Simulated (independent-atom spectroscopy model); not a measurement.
# X-ray reflectivity of LiNbO₃ / SiC

Model calculation of the specular X-ray reflectivity by Parratt recursion with Névot-Croce roughness and Henke factors; no beam divergence or background; θ is the grazing angle of incidence, not 2θ. Photon energy 8047.8 eV; layers from the top.

| layer | density (g/cm³) | thickness (nm) | roughness of its top (nm) |
| --- | --- | --- | --- |
| LiNbO₃ | 4.54 | 2.92 | 0.46 |
| SiC | 3.21 | substrate | 0.53 |

(θ (°), log₁₀ R): (0.100, -0.01), (0.150, -0.02), (0.200, -0.03), (0.250, -0.06), (0.300, -0.86), (0.350, -1.26), (0.400, -1.53), (0.450, -1.75), (0.500, -1.94), (0.550, -2.10), (0.600, -2.25), (0.650, -2.40), (0.700, -2.53), (0.750, -2.67), (0.800, -2.80), (0.850, -2.93), (0.900, -3.06), (0.950, -3.19), (1.000, -3.32), (1.050, -3.45), (1.100, -3.58), (1.150, -3.72), (1.200, -3.85), (1.250, -3.99), (1.300, -4.12), (1.350, -4.25), (1.400, -4.38), (1.450, -4.49), (1.500, -4.59), (1.550, -4.69), (1.600, -4.77), (1.650, -4.83), (1.700, -4.89), (1.750, -4.94), (1.800, -4.99), (1.850, -5.04), (1.900, -5.09), (1.950, -5.14), (2.000, -5.19), (2.050, -5.25), (2.100, -5.31), (2.150, -5.38), (2.200, -5.45), (2.250, -5.52), (2.300, -5.60), (2.350, -5.69), (2.400, -5.78), (2.450, -5.87), (2.500, -5.97), (2.550, -6.07), (2.600, -6.17), (2.650, -6.28), (2.700, -6.38), (2.750, -6.49), (2.800, -6.60), (2.850, -6.70), (2.900, -6.80), (2.950, -6.90), (3.000, -6.99), (3.050, -7.08)

The reflectivity stays below one half from 0.3° on. Away from its ends the grid shows no minima deeper than 0.02 in log₁₀ R, and log₁₀ R is -7.1 at 3.05°.
